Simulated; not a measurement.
The relaxed structure here is a generated cell of Hf: the first start was made by placing the elements on the sites of a structure type, and the end was not matched to a known phase here, so it may be hypothetical. Known forms of Hf include space group No. 194.

A relaxed structure of Hf. Space group I4/mmm (No. 139), AFLOW prototype A_tI2_139_a (A_a). Calculation: PBEsol (plane waves to 420 eV, PAW, scalar-relativistic).

```cif
data_Hf
_chemical_formula_sum 'Hf1'
_space_group_name_H-M_alt 'P 1'
_space_group_IT_number 1
_cell_length_a 3.04430
_cell_length_b 3.04430
_cell_length_c 3.04430
_cell_angle_alpha 105.310
_cell_angle_beta 105.310
_cell_angle_gamma 118.158
loop_
_space_group_symop_operation_xyz
  'x, y, z'
loop_
_atom_site_label
_atom_site_type_symbol
_atom_site_fract_x
_atom_site_fract_y
_atom_site_fract_z
_atom_site_occupancy
Hf1 Hf 0.50000 0.50000 0.00000 1
```

```json
{
 "volume_per_atom": "21.34 Å³",
 "band_gap": "no gap (metallic)",
 "Density of states at the Fermi level": "about 1.6 states/eV/atom (0.05 eV Fermi–Dirac broadening, 19×19×19 k-mesh)",
 "shortest_distances": "Hf–Hf 3.04 Å",
 "k-mesh": "19×19×19"
}
```

Band energies at high-symmetry points (eV from the Fermi level; labels of this space group; no spin-orbit coupling), from −5 eV up to 2.5 eV:

```csv
point,energies
Γ,0.30 2.43 2.43
X,-3.76 0.57 0.94
M,-3.03 -2.67
Z,-2.76 -2.19
Z0,-2.76 -2.19
P,-1.04 -1.04 -0.08
N,-3.49 -1.21 1.71
```

No spin polarisation in the result.

The run could not lose the symmetry of its start, so the end can be a saddle point.

It was reached from a disturbed copy of a Pm-3m (No. 221) cell (simple cubic type), against which it lies -0.96 eV/atom.
